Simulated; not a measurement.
B$_{2}$C:
```yaml
crystal:
  lattice:
    - [3.91374, 0.00000, 0.00000]
    - [0.00000, 3.91374, 0.00000]
    - [0.00000, 0.00000, 28.00000]
  atoms:
    - { symbol: C, position: [0.00000, 0.00000, 0.50000] }
    - { symbol: C, position: [0.50000, 0.50000, 0.50000] }
    - { symbol: B, position: [0.15505, 0.65505, 0.51942] }
    - { symbol: B, position: [0.84495, 0.34495, 0.51942] }
    - { symbol: B, position: [0.65505, 0.84495, 0.48058] }
    - { symbol: B, position: [0.34495, 0.15505, 0.48058] }
```
Free-standing layer in the xy plane with vacuum along z and no interaction between images.

In-plane strain on the r²SCAN+D4-relaxed layer, atoms relaxed; r²SCAN+D4 in a plane-wave PAW code. Strained cells keep their symmetry and size, so buckling under compression is not allowed; words on stability below refer to the unstrained layer.

```tsv
strain x / y (%)	ΔE (meV/atom)	tension xx (N/m)	tension yy (N/m)	thickness (Å)
-4 / -4	50.0	-8.44	-8.44	1.22
-2 / -2	[?]	[?]	[?]	[?]
-1 / 0	0.7	-0.91	-0.92	1.10
0 / 0	0.0	0.00	0.00	1.09
1 / 0	0.8	0.98	0.86	1.07
2 / 2	11.3	3.41	3.41	1.02
4 / 4	[?]	[?]	[?]	[?]
```

**Question.** Fill in the missing entries.

**Answer.** 
- 4 / 4, ΔE (meV/atom): 43.6
- 4 / 4, tension xx (N/m): 6.36
- 4 / 4, tension yy (N/m): 6.36
- 4 / 4, thickness (Å): 0.94
- -2 / -2, ΔE (meV/atom): 12.1
- -2 / -2, tension xx (N/m): -3.94
- -2 / -2, tension yy (N/m): -3.94
- -2 / -2, thickness (Å): 1.15

Space group P-42_1m (buckled pentagonal (penta-graphene)-type). The layer was typed in or built on a layer type; whether it exists free-standing was not checked. Symmetry was held in the r²SCAN+D4 relaxation; whether a distortion lowers the energy is not shown.

Potentials: the later of the program's two PAW sets.
